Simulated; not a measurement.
Is this GaB3Sb4 stable against decomposition?

Method: DFT PBE, scalar-relativistic, plane waves, PAW. All cells share a 420 eV cutoff and Γ-centred k meshes spaced at most about 0.3 Å⁻¹ (about 0.25 or finer for metals, 2π included). No spin polarisation.

The zero of energy is the elements' standard structures at the same level; no fitted shifts are applied.

All energies are static (0 K, no zero-point motion). Spin–orbit coupling, which can matter for Sb, is left out.

The competitors are the elements and 3 reference phases of this chemical system (from databases or known types: Ga3Sb, GaSb, GaSb3), relaxed at the same level; other known phases may be missing.

The candidate was reached from: Ga and B ordered on zinc blende sites.

```
CELL_PARAMETERS angstrom
3.86614 0.00000 0.00000
0.00000 3.86614 0.00000
0.00000 0.00000 11.16601
ATOMIC_POSITIONS crystal
Ga 0.00000 0.00000 0.50000
B 0.00000 0.00000 0.00000
B 0.50000 0.50000 0.23101
B 0.50000 0.50000 0.76899
Sb 0.50000 0.00000 0.11551
Sb 0.00000 0.50000 0.34639
Sb 0.50000 0.00000 0.65361
Sb 0.00000 0.50000 0.88449
```

Question: Where does it stand against these competitors?

Answer: Not stable. Its formation energy is 0.339 eV/atom. The lowest competing mixture at this composition is this:

```tsv
phase	space group	source	share of atoms	ΔE_f (eV/atom)
B	-	element	0.3750	0.000
Sb	-	element	0.3750	-0.0015
GaSb	F-43m (No. 216)	COD	0.2500	-0.166
```

The lowest database cell of Sb (-0.0015) lies slightly below the reference, hence the non-zero entry.

The mixture lies at -0.042 eV/atom, and the candidate lies 0.38 eV/atom above it. The candidate matches no cell in the subsets of the Crystallography Open Database and the Materials Project at hand. A phase this far over the hull is unlikely to be made.
